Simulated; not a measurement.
**Property card for two-dimensional Ti2NS2**

Ti$_{2}$NS$_{2}$:
```yaml
crystal:
  lattice:
    - [3.17404, 0.00000, 0.00000]
    - [-1.58702, 2.74880, 0.00000]
    - [0.00000, 0.00000, 37.00000]
  atoms:
    - { symbol: S, position: [0.33333, 0.66667, 0.42729] }
    - { symbol: Ti, position: [0.66667, 0.33333, 0.46831] }
    - { symbol: N, position: [0.00000, 0.00000, 0.50000] }
    - { symbol: Ti, position: [0.33333, 0.66667, 0.53169] }
    - { symbol: S, position: [0.66667, 0.33333, 0.57271] }
```
The layer is periodic in x and y and isolated along z.

Method: r²SCAN+D4 (plane waves, PAW). Lattice and atoms are relaxed at this level; other levels are named.

**Structure**

```yaml
In-plane lattice: a = 3.174 Å
distance_between_the_outermost_nuclei: 5.38 Å
```

**Electronic structure**

```yaml
electronic_character: metallic
work_function: 5.88 eV
```

**Charges**

```yaml
bader_charges: S -0.88, Ti +1.80, N -1.82 e
```

Space group P-3m1 (M2XT2 MXene (fcc sites)-type). The layer was typed in or built on a layer type; whether it exists free-standing was not checked. The cell was relaxed with r²SCAN+D4 under the symmetry of its start; whether a distortion lowers the energy is not shown. The workflow began spin-polarised and lost its moments.

Potentials: the later of the program's two PAW sets.
